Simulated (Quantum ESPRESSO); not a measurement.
```xyz
13
Lattice="2.6137 1.5090 6.2007 -2.6137 1.5090 6.2007 0.0000 -3.0180 6.2007" Properties=species:S:1:pos:R:3 pbc="T T T"
Ca     0.0000     0.0000     0.0000
Ca     0.0000     0.0000     3.7784
Ca     0.0000     0.0000    14.8236
P      0.0000     0.0000     7.5342
P      0.0000     0.0000    11.0678
O      0.0000     1.4494    10.5488
O      0.0000    -1.4494     8.0532
O     -1.2552    -0.7247    10.5488
O      1.2552     0.7247     8.0532
O      1.2552    -0.7247    10.5488
O     -1.2552     0.7247     8.0532
O      0.0000     0.0000     6.0166
O      0.0000     0.0000    12.5855
```
The cell comes from the Materials Project (a computed structure). It is Ca3(PO4)2 in R-3m; whether this form has been observed was not checked. Stability against distortions was not tested. Forces on the atoms reach 1.00 eV/Å at this level.

A lattice sum over point charges, one formal value an element (Ca +2, P +5, O -2), with no Sternheimer factor, costs far less than a self-consistent run. Taken along the main axis of each site's self-consistent tensor, it gives:

| site | V along that axis, point charges (a.u.) |
|---|---|
| Ca1 (atom 1) | -0.065 |
| Ca2 (atoms 2, 3) | -0.037 |
| P (atoms 4, 5) | -0.009 |
| O1 (atoms 6, 7, 8, 9, 10, 11) | 0.334 |
| O2 (atoms 12, 13) | 0.394 |

How do the values of the PAW reconstruction of the field gradient on a scalar-relativistic PBE ground state (a modified build of Quantum ESPRESSO, JTH datasets) compare?


```csv
site,"Vzz, PAW (a.u.)",PAW over point charges
Ca1,-0.507,7.8
Ca2,-0.413,11
P,-0.097,10
O1,0.766,2.3
O2,0.796,2.0
```
  Cores are frozen. Against all-electron runs on small test molecules, this scheme's |Vzz| missed by −2 to +6 % on O. Ca, P had no test against all-electron runs.
